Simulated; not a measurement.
## Property card for PrHSe

PrHSe:
```cif
data_H2Pr2Se2
_chemical_formula_sum 'Pr2 H2 Se2'
_space_group_name_H-M_alt 'P 1'
_space_group_IT_number 1
_cell_length_a 4.01802
_cell_length_b 4.01802
_cell_length_c 7.98194
_cell_angle_alpha 90.000
_cell_angle_beta 90.000
_cell_angle_gamma 120.000
loop_
_space_group_symop_operation_xyz
  'x, y, z'
loop_
_atom_site_label
_atom_site_type_symbol
_atom_site_fract_x
_atom_site_fract_y
_atom_site_fract_z
_atom_site_occupancy
Pr1 Pr 0.33333 0.66667 0.25000 1
Pr2 Pr 0.66667 0.33333 0.75000 1
H1 H 0.33333 0.66667 0.75000 1
H2 H 0.66667 0.33333 0.25000 1
Se1 Se 0.00000 0.00000 0.00000 1
Se2 Se 0.00000 0.00000 0.50000 1
```
The run started spin-polarised and ended ferromagnetic.

Space group P6_3/mmc (No. 194); conventional cell a = 4.018 Å, b = 4.018 Å, c = 7.982 Å, α = 90.00°, β = 90.00°, γ = 120.00°.

Method: the unnamed program at the r²SCAN level (PAW). Structure relaxed to zero pressure with the same functional. Other levels are named where they apply.

### Cell and energy

```json
{
  "volume_per_atom": "18.60 Å³",
  "density": "6.57 g/cm³"
}
```

### Electronic structure

```json
{
 "band_gap": "0.63 eV (smallest direct gap 0.64 eV)",
 "valence_band_maximum": "at Γ",
 "conduction_band_minimum": "at M (3 equivalent valleys)"
}
```

### Magnetism

```json
{
 "magnetic_order": "ferromagnetic",
 "net_moment": "0.67 μB per atom"
}
```

The workflow started from a Materials Project entry (that database holds measured and hypothetical structures alike); the Crystallography Open Database copy checked does not list it. Whether it is the stable phase at ambient conditions was not checked. Symmetry was held in the r²SCAN relaxation; whether a distortion lowers the energy is not shown. The final state is ferromagnetic, chosen from 5 collinear starts compared on coarse meshes (ties went to the first, and starts can fall back to one state), not a proven ground state. The 4f shell is in the valence, and the state reached may lie above the lowest one. Other orbital occupations within this spin state were not tried. No Hubbard U is applied. Spin–orbit coupling is left out wherever it is not named.

Potentials: the later of the program's two PAW sets.
